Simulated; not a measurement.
## Property card for ZrCl4

ZrCl4:
```yaml
crystal:
  lattice:
    - [6.14406, 0.00000, 0.00000]
    - [0.00000, 7.14622, 0.00000]
    - [-1.99611, 0.00000, 5.73754]
  atoms:
    - { symbol: Zr, position: [0.00000, 0.83110, 0.75000] }
    - { symbol: Zr, position: [0.00000, 0.16890, 0.25000] }
    - { symbol: Cl, position: [0.73711, 0.37299, 0.00951] }
    - { symbol: Cl, position: [0.26289, 0.62701, 0.99049] }
    - { symbol: Cl, position: [0.26289, 0.37299, 0.49049] }
    - { symbol: Cl, position: [0.73711, 0.62701, 0.50951] }
    - { symbol: Cl, position: [0.23458, 0.88938, 0.49596] }
    - { symbol: Cl, position: [0.76542, 0.11062, 0.50404] }
    - { symbol: Cl, position: [0.76542, 0.88938, 0.00404] }
    - { symbol: Cl, position: [0.23458, 0.11062, 0.99596] }
```

Space group P2/c (No. 13); conventional cell a = 6.144 Å, b = 7.146 Å, c = 6.075 Å, α = γ = 90.00°, β = 109.18°.

Method: plane-wave PAW LDA. The cell and atoms are relaxed at this level. Other levels are named where they apply.

Cell and energy:

```json
{
  "volume_per_atom": "25.19 Å³",
  "density": "3.07 g/cm³",
  "Formation energy from the elements (no fitted shifts)": "-1.77 eV/atom"
}
```

Electronic structure:

```json
{
  "band_gap": "3.34 eV (indirect)",
  "valence_band_maximum": "at Γ",
  "conduction_band_minimum": "off the standard path, at k = (0.365, 0.000, -0.490) in fractions of the reciprocal vectors",
  "smallest_direct_gap_on_the_standard_path": "3.37 eV",
  "electron_effective_mass": "1.4, 3.2, 5.1 mₑ (principal values)",
  "hole_effective_mass": "0.93, 1.0, 7.7 mₑ (principal values)"
}
```

Mechanics:

```json
{
 "Bulk modulus (Birch–Murnaghan fit)": "144 kbar",
 "Pressure derivative B′": "9.7"
}
```

The first step of the workflow began from a Materials Project structure, measured or hypothetical; the Crystallography Open Database files this formula in space group No. 13, but the cells were not matched. Its standing as an ambient phase is unchecked. Symmetry was held in the LDA relaxation; whether a distortion lowers the energy is not shown. No spin polarisation was allowed. A crystal of weakly bound chains computed without a dispersion correction: the cell and the soft elastic constants depend strongly on that. The references are the lowest solids computed at this level, not always the standard phases (solids in place of the gases). Scalar-relativistic: spin–orbit coupling is off unless named, which matters more the heavier the elements.

Potentials: the later of the program's two PAW sets.
